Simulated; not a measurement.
## Na2AgSb, vacancy hop by nudged elastic band

The command:

```bash
dft run input.yaml --threads 4 --pin off --max-ram 8192MiB --backend cpu --events-out ev --progress --plain --runs-dir out
```

input.yaml:

```yaml
crystal:
  lattice:
    - [4.71783, 4.012592, 0.0]
    - [4.71783, -4.012592, 0.0]
    - [0.0, 0.0, -11.724508]
  atoms:
    - { symbol: Na, position: [0.67104849, 0.97392643, 0.37543594] }
    - { symbol: Na, position: [0.32566024, 0.03131052, 0.12384131] }
    - { symbol: Na, position: [0.96803698, 0.67103381, 0.12539838] }
    - { symbol: Na, position: [0.02162251, 0.32351083, 0.37631164] }
    - { symbol: Ag, position: [0.49669107, 0.50366351, 0.24818524] }
    - { symbol: Sb, position: [0.21576854, 0.78849773, 0.37635219] }
    - { symbol: Sb, position: [0.78700926, 0.21408604, 0.12616237] }
    - { symbol: Na, position: [0.67501801, 0.97574865, 0.87525057] }
    - { symbol: Na, position: [0.31973468, 0.03299457, 0.62827431] }
    - { symbol: Na, position: [0.97069258, 0.67862925, 0.62346452] }
    - { symbol: Na, position: [0.02209849, 0.3201954, 0.87461589] }
    - { symbol: Ag, position: [0.49930686, 0.50270775, 0.49920428] }
    - { symbol: Ag, position: [0.49839744, 0.49998297, 0.74920325] }
    - { symbol: Sb, position: [0.21405506, 0.78908104, 0.87525288] }
    - { symbol: Sb, position: [0.78403283, 0.21115967, 0.62262949] }
kpoints:
  mp_grid: { grid: [2, 2, 2] }
magnetization:
  spin_polarized: false
scf:
  occupations: { method: fermi_dirac, width: 0.1 }
hamiltonian:
  pseudopotentials: { kind: paw }
  xc: lda
basis:
  ecutwfc: 420
neb:
  images: 3
  relax_end_points: true
  climbing: true
  f_tol: 0.1
  max_iterations: 40
  order_check: false
  final_atoms:
    - { symbol: Na, position: [0.67104849, 0.97392643, 0.37543594] }
    - { symbol: Na, position: [0.32566024, 0.03131052, 0.12384131] }
    - { symbol: Na, position: [0.96803698, 0.67103381, 0.12539838] }
    - { symbol: Na, position: [0.02162251, 0.32351083, 0.37631164] }
    - { symbol: Ag, position: [0.49669107, 0.50366351, 0.24818524] }
    - { symbol: Sb, position: [0.21576854, 0.78849773, 0.37635219] }
    - { symbol: Sb, position: [0.78700926, 0.21408604, 0.12616237] }
    - { symbol: Na, position: [0.67501801, 0.97574865, 0.87525057] }
    - { symbol: Na, position: [0.31973468, 0.03299457, 0.62827431] }
    - { symbol: Na, position: [0.97069258, 0.67862925, 0.62346452] }
    - { symbol: Na, position: [0.02209849, 0.3201954, 0.87461589] }
    - { symbol: Ag, position: [0.49930686, 0.50270775, 0.49920428] }
    - { symbol: Ag, position: [0.49600273, 0.4979935, 1.00137274] }
    - { symbol: Sb, position: [0.21405506, 0.78908104, 0.87525288] }
    - { symbol: Sb, position: [0.78403283, 0.21115967, 0.62262949] }
```

Origin of the cell: a database entry, scaled a little.

The cell is 1×1×2 cells of Na2AgSb with one Ag taken out; atom 13 (Ag) hops into the empty site, 2.96 Å away before the end points are relaxed. All atoms were shaken by about 0.02 Å first.

Output (shortened):

```
Warning: neb: disabling space-group detection — the band's intermediate images generally break the endpoint symmetry, so no spatial operation reduces the k-mesh or symmetrises the density, ex […]
Pseudopotentials: kind: paw
Pseudopotential: Na, paw, valence charge 9, recommended cutoff 420 eV (normal), Na.paw
Pseudopotential: Ag, paw, valence charge 19, recommended cutoff 420 eV (normal), Ag.paw
Pseudopotential: Sb, paw, valence charge 15, recommended cutoff 420 eV (normal), Sb.paw
Functional definition: SPW92
  exchange = slater_x
  correlation = pw_c
parallel-image band execution: 3 concurrent image workers
NEB image 0
Crystal: 15 atoms, lattice volume = 443.907 Å³
Basis set: ecut = 420 eV, 8717 PW (Γ)
Bands: 114, of which v1, the nominal top of the filled ones, is band 95 counted from 1 (94 counted from 0)
Symmetry: 1 space group operations
[… 10 lines left out …]
Initial density: superposition of atomic densities (neutral atoms: chi_scale 0, normalization atom), corrected by the library's trained network
Functional: x = slater, c = lda
SCF iter   1: F=—  HF=-59454.309497 eV  Δρ=7.07e-3  dr2=1.69e-1  defer=6
SCF iter   2: F=—  HF=-59454.300377 eV  Δρ=6.29e-3  dr2=1.29e-1  defer=64
SCF iter   3: F=—  HF=-59454.250414 eV  Δρ=1.29e-3  dr2=1.14e-2  defer=64
[… 2 lines left out …]
SCF iter   6: F=—  HF=-59454.247858 eV  Δρ=6.50e-5  dr2=2.36e-5  defer=29
SCF iter   7: F=—  HF=-59454.247741 eV  Δρ=1.41e-5  dr2=1.17e-6  defer=11
SCF iter   8: F=-59454.247741 eV  HF=-59454.247741 eV  Δρ=3.99e-6  dr2=7.28e-8
NEB iter   1: max|band force component| = 7.202e0 eV/Å  barrier→ = 1.9695 eV  barrier← = 1.9695 eV  Δτ_max = 0.1986 Å  (46 SCF iters)
NEB iter   2: max|band force component| = 8.052e-1 eV/Å  barrier→ = 0.7661 eV  barrier← = 0.7661 eV  Δτ_max = 0.1974 Å  (24 SCF iters)
NEB iter   3: max|band force component| = 5.612e-1 eV/Å  barrier→ = 0.5860 eV  barrier← = 0.5860 eV  Δτ_max = 0.2000 Å  (25 SCF iters)
NEB iter   4: max|band force component| = 2.723e-1 eV/Å  barrier→ = 0.4373 eV  barrier← = 0.4374 eV  CI = image 2  Δτ_max = 0.1738 Å  (25 SCF iters)
NEB iter   5: max|band force component| = 2.667e-1 eV/Å  barrier→ = 0.4605 eV  barrier← = 0.4606 eV  CI = image 2  Δτ_max = 0.1186 Å  (25 SCF iters)
NEB iter   6: max|band force component| = 1.387e-1 eV/Å  barrier→ = 0.4196 eV  barrier← = 0.4197 eV  CI = image 2  Δτ_max = 0.0274 Å  (23 SCF iters)
NEB iter   7: max|band force component| = 9.368e-2 eV/Å  barrier→ = 0.4171 eV  barrier← = 0.4171 eV  CI = image 2  Δτ_max = 0.0485 Å  (20 SCF iters)
NEB iter   8: max|band force component| = 2.057e-1 eV/Å  barrier→ = 0.4161 eV  barrier← = 0.4161 eV  CI = image 2  Δτ_max = 0.0317 Å  (8 SCF iters)
NEB iter   9: max|band force component| = 2.992e-2 eV/Å  barrier→ = 0.4148 eV  barrier← = 0.4148 eV  CI = image 2  Δτ_max = 0.0000 Å  (22 SCF iters)
--- NEB band (5 images, 9 band iterations, 218 SCF iterations, 52 more in tests of the images' electronic states and relaxations of end points) ---
  forward barrier  = 0.414764 eV
  backward barrier = 0.414792 eV
  lagrangian_above_aufbau_ev (what the smearing adds, to first order; not taken off the barriers): saddle image -0.088342 eV, end points -0.099037 and -0.098565 eV
  climbing image's point = of an order that was not read
  energies are F+E_penalty+E_count in eV, relative to image 0
  image     s (Å)  Δ vs image 0  max|band force component| (eV/Å)
      0    0.0000      0.000000                                 —
      1    0.9483      0.260482                          7.597e-3
  *   2    1.8965      0.414764                          2.992e-2
      3    2.9005      0.284711                          9.594e-3
      4    3.9046     -0.000027                                 —
```

The converged band:

```json
{"image": "0", "path over all atoms (Å)": "0.00", "ΔF (eV)": "0.000", "Ag x": "4.71", "y": "-0.20", "z (Å)": "-8.69"}
{"image": "1", "path over all atoms (Å)": "0.95", "ΔF (eV)": "0.260", "Ag x": "4.71", "y": "0.18", "z (Å)": "-9.42"}
{"image": "2", "path over all atoms (Å)": "1.90", "ΔF (eV)": "0.415", "Ag x": "4.71", "y": "0.45", "z (Å)": "-10.18"}
{"image": "3", "path over all atoms (Å)": "2.90", "ΔF (eV)": "0.285", "Ag x": "4.71", "y": "0.20", "z (Å)": "-11.03"}
{"image": "4", "path over all atoms (Å)": "3.90", "ΔF (eV)": "0.000", "Ag x": "4.71", "y": "-0.20", "z (Å)": "-11.83"}
```

Relaxed start, forces in eV/Å:

```xyz
15
Lattice="4.718 4.013 0.000 4.718 -4.013 0.000 0.000 0.000 -11.725" Properties=species:S:1:pos:R:3:forces:R:3 pbc="T T T" image=0
Na    7.764   -1.199   -4.369    0.000    0.004   -0.005
Na    1.690    1.188   -1.463    0.000   -0.006   -0.006
Na    7.737    1.189   -1.465    0.000   -0.006   -0.006
Na    1.663   -1.197   -4.368    0.001    0.004   -0.005
Ag    4.713    0.178   -3.038    0.001   -0.007   -0.012
Sb    4.713   -2.205   -4.318    0.001   -0.007   -0.001
Sb    4.713    2.352   -1.531   -0.001    0.008    0.000
Na    7.736   -1.213  -10.260    0.000    0.006    0.007
Na    1.664    1.171   -7.357    0.000   -0.003    0.005
Na    7.765    1.173   -7.354   -0.001   -0.004    0.004
Na    1.688   -1.216  -10.260    0.001    0.006    0.006
Ag    4.715   -0.013   -5.862   -0.001    0.000    0.000
Ag    4.714   -0.203   -8.686    0.000    0.007    0.012
Sb    4.713   -2.377  -10.193    0.001   -0.008    0.000
Sb    4.714    2.180   -7.406    0.000    0.007    0.001
```

Highest image (2), forces in eV/Å:

```xyz
15
Lattice="4.718 4.013 0.000 4.718 -4.013 0.000 0.000 0.000 -11.725" Properties=species:S:1:pos:R:3:forces:R:3 pbc="T T T" image=2
Na    7.718   -1.287   -4.406   -0.001    0.005   -0.008
Na    1.641    1.129   -1.345    0.000    0.003    0.000
Na    7.785    1.130   -1.345   -0.001    0.003    0.000
Na    1.707   -1.287   -4.406    0.000    0.005   -0.008
Ag    4.713    0.024   -2.934    0.000   -0.004    0.008
Sb    4.712   -2.245   -4.410    0.001   -0.004   -0.001
Sb    4.712    1.874   -1.013    0.002   -0.013    0.007
Na    7.629   -0.981  -10.267    0.001   -0.002   -0.003
Na    1.642    1.137   -7.467   -0.002   -0.002   -0.001
Na    7.783    1.138   -7.467    0.001   -0.002   -0.001
Na    1.796   -0.981  -10.267    0.002   -0.003   -0.003
Ag    4.713    0.037   -5.867    0.000    0.002    0.003
Ag    4.712    0.453  -10.183    0.001   -0.023   -0.022
Sb    4.715   -2.261  -10.277   -0.006    0.017   -0.002
Sb    4.712    1.929   -7.752    0.002    0.018    0.030
```

Relaxed end, forces in eV/Å:

```xyz
15
Lattice="4.718 4.013 0.000 4.718 -4.013 0.000 0.000 0.000 -11.725" Properties=species:S:1:pos:R:3:forces:R:3 pbc="T T T" image=4
Na    7.763   -1.198   -4.427   -0.001    0.002    0.006
Na    1.662    1.167   -1.436    0.000    0.000   -0.006
Na    7.763    1.170   -1.438   -0.001    0.000   -0.007
Na    1.662   -1.191   -4.429    0.001   -0.002    0.006
Ag    4.710   -0.013   -2.932    0.001    0.000    0.000
Sb    4.712   -2.207   -4.476   -0.001   -0.014    0.009
Sb    4.712    2.182   -1.389    0.000    0.013   -0.010
Na    7.734   -1.208  -10.264    0.000    0.004    0.000
Na    1.691    1.183   -7.326   -0.001   -0.004   -0.001
Na    7.736    1.185   -7.326   -0.001   -0.005    0.001
Na    1.688   -1.213  -10.263    0.000    0.005   -0.001
Ag    4.710    0.170   -5.758    0.002    0.012    0.005
Ag    4.712   -0.196  -11.831    0.000   -0.012   -0.005
Sb    4.712   -2.372  -10.326    0.000   -0.008   -0.005
Sb    4.713    2.346   -7.264   -0.001    0.008    0.005
```

Barrier of this path: 0.41 eV forwards, 0.41 eV backwards, after 9 band iterations.

Caveats: no moments, though an odd count or open d shells may carry them; no spin-orbit coupling, though heavy elements are present; the k mesh is coarse if the cell is a metal; a small cell with a neutral vacancy and no spin, whose shape can make like sites unlike; the cell is held at a rescaled volume, and strain moves barriers; the hop was drawn among near neighbours and need not be the easiest path; few images and a loose tolerance, and neither the top nor the ends were tested for their order.

It ran for 4.2 min on 4 threads of Arm Neoverse V1, on a shared host, peak memory 2 GiB, from the program's own first density.
